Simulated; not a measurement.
The relaxed structure here is a generated cell of MgB2: the first start was made by a random draw of sites in a space group, and the end was not matched to a known phase here, so it may be hypothetical. Known forms of MgB2 include space group No. 191.

A relaxed structure of MgB₂. Computed with PBE (plane waves to 420 eV, PAW, scalar-relativistic).

```xyz
3
Lattice="0.0000 2.6930 3.7703 1.5573 0.0000 3.7703 1.5573 2.6930 0.0000" Properties=species:S:1:pos:R:3 pbc="T T T"
B      1.5573     1.8034     4.0539
B      1.5573     3.5827     4.0539
Mg     1.5573     2.6930     6.2514
```

Q: Find the space group and the Wyckoff positions (tolerance 0.01 Å).

A: Space group Fmm2 (No. 42); a = 3.115 Å, b = 5.386 Å, c = 7.541 Å, α = β = γ = 90.00°

| atom | site | symmetry | x | y | z |
|---|---|---|---|---|---|
| B | 8c | m.. | 0.0000 | 0.1652 | 0.4624 |
| Mg | 4a | mm2 | 0.0000 | 0.0000 | 0.1710 |

Q: Give the shortest distances between elements (the closest pairs, up to four, under 3.6 Å).

A: B–B 1.78 Å; B–Mg 2.37 Å; Mg–Mg 3.11 Å.

* **Volume per atom**: 10.54 Å³
* **Band gap**: no gap (metallic)
* **Density of states at the Fermi level**: about 0.21 states/eV/atom (0.05 eV Fermi–Dirac broadening, 18×18×18 k-mesh)

No spin polarisation in the result.

The run could not lose the symmetry of its start: the end is stationary, and may be a saddle point rather than a minimum.
